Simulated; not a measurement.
LaCuSeO in space group P4/nmm (No. 129; La on 2c, Cu on 2b, Se on 2c, O on 2a) at seven volumes, DFT-PBEsol with PAW potentials, shape and atoms relaxed at each. One row is withheld.

| V (Å³/atom) | P (GPa) | gap on the k-mesh (eV) |
|---|---|---|
| 15.848 | 9.83 | 1.22 |
| 16.371 | 5.98 | 1.30 |
| 16.893 | 2.73 | 1.36 |
| 17.416 | -0.01 | 1.42 |
| 17.938 | ? | ? |
| 18.460 | -4.25 | 1.35 |
| 18.983 | -5.90 | 1.21 |

Task: Fit the shown pressures and predict the withheld one.

Result: P = (3/2)B₀(x^(7/2) − x^(5/2))[1 + (3/4)(B′ − 4)(x − 1)] with x = (V₀/V)^(2/3). Least squares on the six rows gives V₀ = 17.415 Å³/atom, B₀ = 83.6 GPa, B′ = 4.67. At V = 17.938, x = 0.9805 and P = -2.31 GPa. The run itself gave -2.31 GPa.

Task: Do the same for the gap.

Result: A parabola in y = ln(V/V₀) gives E_g = 1.40 + (0.0)y + (-23)y² eV; at y = 0.0296 that is 1.38 eV. The run gave 1.45 eV, so one smooth curve does not hold; the edges may move to other bands or points.

The first step of the workflow began from a Materials Project structure, measured or hypothetical; the Crystallography Open Database files this formula in space group No. 129, but the cells were not matched. Its standing as an ambient phase is unchecked. The cell was relaxed with PBEsol under the symmetry of its start; its stability against distortions is not shown here. The run is not spin-polarised. No Hubbard U is applied. Spin–orbit coupling is left out wherever it is not named.

Potentials: the later of the program's two PAW sets.
